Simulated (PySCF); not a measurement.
A molecule has these computed properties:

- orbital gap (r2SCAN/def2-TZVPD, PySCF; gas phase, geometry PBE0-D3(BJ)/def2-TZVPD) = 4.44 eV
- orbital gap (PBE0/def2-TZVPD, PySCF; gas phase, geometry B3LYP-D3(BJ)/def2-TZVPD) = 5.62 eV
- mean static polarisability (HF/def2-TZVPD, PySCF; gas phase, geometry B3LYP-D3(BJ)/def2-TZVPD) = 24.2 bohr³
- dipole moment (PBE/def2-TZVPD, PySCF; gas phase, geometry PBE0-D3(BJ)/def2-TZVPD) = 7.70 D
- highest occupied level (PBE0/def2-TZVPD, PySCF; gas phase, geometry B3LYP-D3(BJ)/def2-TZVPD) = -6.48 eV
- dipole moment (r2SCAN/def2-TZVPD, PySCF; gas phase, geometry PBE0-D3(BJ)/def2-TZVPD) = 7.94 D
- mean static polarisability (r2SCAN/def2-TZVPD, PySCF; gas phase, geometry PBE0-D3(BJ)/def2-TZVPD) = 30.3 bohr³
- orbital gap (HF/def2-TZVPD, PySCF; gas phase, geometry B3LYP-D3(BJ)/def2-TZVPD) = 11.02 eV
- orbital gap (B3LYP/def2-TZVPD, PySCF; gas phase, geometry PBE0-D3(BJ)/def2-TZVPD) = 5.18 eV

Problem. To which candidate do these values belong?
(A) CsF (SMILES [F][Cs])
(B) BrCs (SMILES [Br][Cs])
(C) F2Sr (SMILES [F][Sr][F])
(D) BaF (SMILES [F][Ba], multiplicity 2)

Solution. A, CsF (SMILES [F][Cs]). The others differ: BrCs (SMILES [Br][Cs]) has mean static polarisability 60.6 bohr³ (r2SCAN/def2-TZVPD, PySCF; gas phase, geometry B3LYP-D3(BJ)/def2-TZVPD) and dipole moment 11.19 D (r2SCAN/def2-TZVPD, PySCF; gas phase, geometry B3LYP-D3(BJ)/def2-TZVPD); F2Sr (SMILES [F][Sr][F]) has dipole moment 5.99 D (PBE/def2-TZVPD, PySCF; gas phase, geometry B3LYP-D3(BJ)/def2-TZVP) and mean static polarisability 20.4 bohr³ (HF/def2-TZVPD, PySCF; gas phase, geometry B3LYP-D3(BJ)/def2-TZVP); BaF (SMILES [F][Ba], multiplicity 2) has mean static polarisability 262 bohr³ (r2SCAN/def2-TZVPD, PySCF; gas phase, geometry B3LYP-D3(BJ)/def2-TZVPD) and dipole moment 3.16 D (r2SCAN/def2-TZVPD, PySCF; gas phase, geometry B3LYP-D3(BJ)/def2-TZVPD).
